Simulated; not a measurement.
Starting cell, TiPbO$_{3}$ (cubic perovskite):

```
CELL_PARAMETERS angstrom
      7.93308     0.00000     0.00000
      3.96654     3.96654     0.00000
      0.00000     0.00000     3.96654
ATOMIC_POSITIONS crystal
  Pb 0.00000 0.00000 0.00000
  Pb 0.50000 0.00000 0.00000
  Ti 0.00000 0.50000 0.50000
  Ti 0.50000 0.50000 0.50000
  O  0.75000 0.50000 0.50000
  O  0.25000 0.50000 0.50000
  O  0.00000 0.50000 0.00000
  O  0.50000 0.50000 0.00000
  O  0.25000 0.00000 0.50000
  O  0.75000 0.00000 0.50000
```

The atoms are displaced by Q × the pattern below (from a DFPT mode at M = (0.5, 0.5, 0.0), largest move 1; Q in Å), at fixed cell. (q is in reciprocal vectors of the primitive cell; the cell shown is doubled to hold the pattern.)

```json
[
 {"atom": "O5", "x": "1.000", "y": "0.000", "z": "0.000"},
 {"atom": "O6", "x": "-1.000", "y": "0.000", "z": "0.000"},
 {"atom": "O9", "x": "0.000", "y": "-1.000", "z": "0.000"},
 {"atom": "O10", "x": "0.000", "y": "1.000", "z": "0.000"}
]
```

Atoms not listed stay in place.

Level of theory: PBE (plane waves to 420 eV, PAW, scalar-relativistic). k mesh 8×8×8 (Γ-centred), Fermi-Dirac smearing 0.05 eV. Energies are smeared free energies. Compression counts positive. Spin-orbit coupling is left out, though Pb is heavy. The PAW data are the program's earlier set. This is a high-temperature form of TiPbO3. TiPbO3 is run without spin polarisation. TiPbO3 was relaxed with its symmetry unable to fall. The zero of ΔE is the undisplaced structure.

**Question.** Give the computed ΔE (eV/cell) and P (GPa) at Q (Å) = -0.067, -0.033, -0.017, 0.017, 0.033, 0.050.

**Answer.** 
| Q (Å) | ΔE (eV/cell) | P (GPa) |
|---|---|---|
| -0.067 | 0.0994 | 0.85 |
| -0.033 | 0.0240 | 0.21 |
| -0.017 | 0.0060 | 0.05 |
| 0.017 | 0.0060 | 0.05 |
| 0.033 | 0.0240 | 0.21 |
| 0.050 | 0.0548 | 0.47 |

(A displaced cell: forces are minus the slopes of the energy, force constants its curvatures, and phonons follow from these.)
